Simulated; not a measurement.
Rigid (001) slab of LiPt, space group P-6m2 (No. 187):

```
CELL_PARAMETERS angstrom
2.71960 0.00000 0.00000
-1.35980 2.35524 0.00000
0.00000 0.00000 25.41270
ATOMIC_POSITIONS crystal
Li 0.00000 0.00000 0.33448
Pt 0.66667 0.33333 0.41724
Li 0.00000 0.00000 0.50091
Pt 0.66667 0.33333 0.58503
Li 0.00000 0.00000 0.66463
```

These are results of DFT PBEsol, scalar-relativistic, plane waves, PAW, not measurements. Plane waves to 420 eV, a k mesh through Γ of 12×12×1 on the computed 6-atom cell and Gaussian smearing (0.10 eV); no spin polarisation. The cell repeats along c with a dipole correction in the vacuum.

An adatom of C is held over the places (i/3, j/3) of the 1×1 surface cell, counted from the highest atom (Li), and only its height relaxes; one adatom per 6.4 Å². This grid misses the bridge places.

Question: What is the energy landscape, counted from the lowest point of this grid?

Answer: Energies in eV:

```
i j=0   j=1   j=2
0  0.48  0.25  0.25
1  0.25  0.25  0.04
2  0.25  0.00  0.25
```

Heights over the highest slab atom in Å:

```csv
i,j=0,j=1,j=2
0,2.06,1.82,1.82
1,1.82,1.82,1.55
2,1.82,1.52,1.82
```

Spin–orbit coupling is left out, which can shift energies with elements as heavy as these.

Wall time of the runs, where recorded: PBEsol relaxation (5 runs, 5 to 6 atoms), 28 s to 1.8 min each on one thread (processor not recorded); PBEsol cell relaxation (2 atoms), 43 s on one thread of Intel Xeon Platinum 8375C (Ice Lake). Each time covers all that its run computed. Some hosts were shared with other jobs. The program was a development build.
